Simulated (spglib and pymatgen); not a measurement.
Space group P3m1 (No. 156); a = b = 3.8109 Å, c = 56.0567 Å, α = β = 90.00°, γ = 120.00°

```json
[
 {"atom": "Zn", "site": "1a", "symmetry": "3m.", "x": "0.0000", "y": "0.0000", "z": "0.1667"},
 {"atom": "Zn", "site": "1a", "symmetry": "3m.", "x": "0.0000", "y": "0.0000", "z": "0.5555"},
 {"atom": "Zn", "site": "1c", "symmetry": "3m.", "x": "0.6667", "y": "0.3333", "z": "0.2777"},
 {"atom": "Zn", "site": "1c", "symmetry": "3m.", "x": "0.6667", "y": "0.3333", "z": "0.7223"},
 {"atom": "Zn", "site": "1a", "symmetry": "3m.", "x": "0.0000", "y": "0.0000", "z": "0.7778"},
 {"atom": "Zn", "site": "1a", "symmetry": "3m.", "x": "0.0000", "y": "0.0000", "z": "0.4444"},
 {"atom": "Zn", "site": "1a", "symmetry": "3m.", "x": "0.0000", "y": "0.0000", "z": "0.6667"},
 {"atom": "Zn", "site": "1b", "symmetry": "3m.", "x": "0.3333", "y": "0.6667", "z": "0.0556"},
 {"atom": "Zn", "site": "1b", "symmetry": "3m.", "x": "0.3333", "y": "0.6667", "z": "0.6111"},
 {"atom": "Zn", "site": "1c", "symmetry": "3m.", "x": "0.6667", "y": "0.3333", "z": "0.1111"},
 {"atom": "Zn", "site": "1b", "symmetry": "3m.", "x": "0.3333", "y": "0.6667", "z": "0.2222"},
 {"atom": "Zn", "site": "1c", "symmetry": "3m.", "x": "0.6667", "y": "0.3333", "z": "0.9444"},
 {"atom": "Zn", "site": "1b", "symmetry": "3m.", "x": "0.3333", "y": "0.6667", "z": "0.3889"},
 {"atom": "Zn", "site": "1a", "symmetry": "3m.", "x": "0.0000", "y": "0.0000", "z": "0.3333"},
 {"atom": "Zn", "site": "1b", "symmetry": "3m.", "x": "0.3333", "y": "0.6667", "z": "0.8334"},
 {"atom": "Zn", "site": "1a", "symmetry": "3m.", "x": "0.0000", "y": "0.0000", "z": "0.0001"},
 {"atom": "Zn", "site": "1c", "symmetry": "3m.", "x": "0.6667", "y": "0.3333", "z": "0.5000"},
 {"atom": "Zn", "site": "1a", "symmetry": "3m.", "x": "0.0000", "y": "0.0000", "z": "0.8889"},
 {"atom": "S", "site": "1b", "symmetry": "3m.", "x": "0.3333", "y": "0.6667", "z": "0.4306"},
 {"atom": "S", "site": "1a", "symmetry": "3m.", "x": "0.0000", "y": "0.0000", "z": "0.0417"},
 {"atom": "S", "site": "1a", "symmetry": "3m.", "x": "0.0000", "y": "0.0000", "z": "0.5972"},
 {"atom": "S", "site": "1c", "symmetry": "3m.", "x": "0.6667", "y": "0.3333", "z": "0.1528"},
 {"atom": "S", "site": "1c", "symmetry": "3m.", "x": "0.6667", "y": "0.3333", "z": "0.7639"},
 {"atom": "S", "site": "1b", "symmetry": "3m.", "x": "0.3333", "y": "0.6667", "z": "0.0972"},
 {"atom": "S", "site": "1c", "symmetry": "3m.", "x": "0.6667", "y": "0.3333", "z": "0.9862"},
 {"atom": "S", "site": "1a", "symmetry": "3m.", "x": "0.0000", "y": "0.0000", "z": "0.7083"},
 {"atom": "S", "site": "1a", "symmetry": "3m.", "x": "0.0000", "y": "0.0000", "z": "0.8194"},
 {"atom": "S", "site": "1a", "symmetry": "3m.", "x": "0.0000", "y": "0.0000", "z": "0.3749"},
 {"atom": "S", "site": "1c", "symmetry": "3m.", "x": "0.6667", "y": "0.3333", "z": "0.3194"},
 {"atom": "S", "site": "1b", "symmetry": "3m.", "x": "0.3333", "y": "0.6667", "z": "0.6528"},
 {"atom": "S", "site": "1a", "symmetry": "3m.", "x": "0.0000", "y": "0.0000", "z": "0.9305"},
 {"atom": "S", "site": "1a", "symmetry": "3m.", "x": "0.0000", "y": "0.0000", "z": "0.4861"},
 {"atom": "S", "site": "1b", "symmetry": "3m.", "x": "0.3333", "y": "0.6667", "z": "0.2639"},
 {"atom": "S", "site": "1c", "symmetry": "3m.", "x": "0.6667", "y": "0.3333", "z": "0.5417"},
 {"atom": "S", "site": "1a", "symmetry": "3m.", "x": "0.0000", "y": "0.0000", "z": "0.2083"},
 {"atom": "S", "site": "1b", "symmetry": "3m.", "x": "0.3333", "y": "0.6667", "z": "0.8750"}
]
```

Question: Compute the powder pattern for Ag Kα radiation (λ = 0.560885 Å).

Answer: Simulated powder pattern, Ag Kα, λ = 0.560885 Å (kinematic, ideal powder, no thermal factors, no anomalous dispersion; the 30 strongest lines at most, above 1 %, up to 2θ = 30°):

| 2θ (°) | d (Å) | I/Imax (%) | hkl |
|---|---|---|---|
| 9.75 | 3.300 | 13 | (1 0 -1 0) |
| 10.02 | 3.212 | 23 | (1 0 -1 4)+(0 1 -1 4) |
| 10.16 | 3.166 | 81 | (0 1 -1 5)+(1 0 -1 5) |
| 10.33 | 3.114 | 73 | (0 0 0 18) |
| 10.34 | 3.112 | 24 | (0 1 -1 6) |
| 10.55 | 3.051 | 18 | (0 1 -1 7)+(1 0 -1 7) |
| 10.78 | 2.986 | 15 | (0 1 -1 8)+(1 0 -1 8) |
| 11.04 | 2.916 | 42 | (1 0 -1 9)+(0 1 -1 9) |
| 11.32 | 2.844 | 6.9 | (1 0 -1 10)+(0 1 -1 10) |
| 12.29 | 2.621 | 11 | (1 0 -1 13)+(0 1 -1 13) |
| 15.99 | 2.017 | 7.8 | (1 0 -1 22)+(0 1 -1 22) |
| 16.45 | 1.961 | 32 | (0 1 -1 23)+(1 0 -1 23) |
| 16.92 | 1.907 | 11 | (0 1 -1 24) |
| 16.93 | 1.905 | 100 | (1 1 -2 0) |
| 17.39 | 1.855 | 10 | (0 1 -1 25)+(1 0 -1 25) |
| 17.88 | 1.805 | 9.8 | (0 1 -1 26)+(1 0 -1 26) |
| 18.37 | 1.757 | 34 | (1 0 -1 27)+(0 1 -1 27) |
| 18.86 | 1.712 | 6.7 | (1 0 -1 28)+(0 1 -1 28) |
| 19.78 | 1.633 | 13 | (2 0 -2 5)+(0 2 -2 5) |
| 19.87 | 1.625 | 75 | (1 1 -2 18)+(2 0 -2 6) |
| 20.25 | 1.595 | 8.1 | (0 2 -2 9)+(2 0 -2 9) |
| 20.37 | 1.586 | 7.9 | (1 0 -1 31)+(0 1 -1 31) |
| 23.69 | 1.366 | 10 | (2 0 -2 23)+(0 2 -2 23) |
| 25.08 | 1.292 | 13 | (0 2 -2 27)+(2 0 -2 27) |
| 26.15 | 1.240 | 10 | (1 2 -3 5)+(2 1 -3 5) |
| 26.51 | 1.223 | 6.5 | (2 1 -3 9)+(1 2 -3 9) |
| 26.90 | 1.206 | 6.5 | (1 1 -2 36) |
| 27.85 | 1.165 | 8.9 | (1 0 -1 45)+(0 1 -1 45) |
| 29.26 | 1.110 | 10 | (1 2 -3 23)+(2 1 -3 23) |
| 29.54 | 1.100 | 20 | (3 0 -3 0)+(1 2 -3 24) |

The structure is the DFT-relaxed one (GGA, GGA+U or r2SCAN) of Materials Project entry mp-556989. Worked out with spglib and pymatgen to 0.01 Å.
